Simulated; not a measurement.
A: hypothetical CrGe (rock salt), a = b = c = 4.9333 Å, α = β = γ = 90.00°
B: CuI (zinc blende), a = b = c = 5.939 Å, α = β = γ = 90.00°
C: hypothetical WGe (rock salt), a = b = c = 5.0977 Å, α = β = γ = 90.00°
D: CsSnBr₃ (cubic perovskite), a = b = c = 5.764 Å, α = β = γ = 90.00°

Scan: energy against volume (even scaling of the relaxed cell, symmetry kept). One method and one kind of scan serve all of them; meshes and ranges differ. All were relaxed with their symmetry unable to fall. CrGe was placed on the rocksalt prototype; in this space group it isn't among the measured cells at hand, so it is a hypothetical phase, unless it forms under other conditions. CsSnBr3 is run in its cubic perovskite phase, which is known from about room temperature upwards; on cooling it distorts to lower symmetry. CuI is run without spin polarisation. Relaxed CrGe ends ferromagnetic. Spin-orbit coupling is left out. WGe is run without spin polarisation. WGe was placed on the rocksalt prototype; in this space group it isn't among the measured cells at hand, so it is a hypothetical phase, unless it forms under other conditions. Other magnetic orders were not checked, so this need not be the ground state. (This holds for the magnetic or f-shell members.)

Question: Order them by bulk modulus (fitted) (highest first) at the level PBEsol (plane waves to 420 eV, PAW, scalar-relativistic).

Answer: C (188 GPa), A (125 GPa), B (49.3 GPa), D (22.0 GPa)

(A scan under strain: stresses follow from slopes of the energy per volume, elastic moduli from its curvatures.)
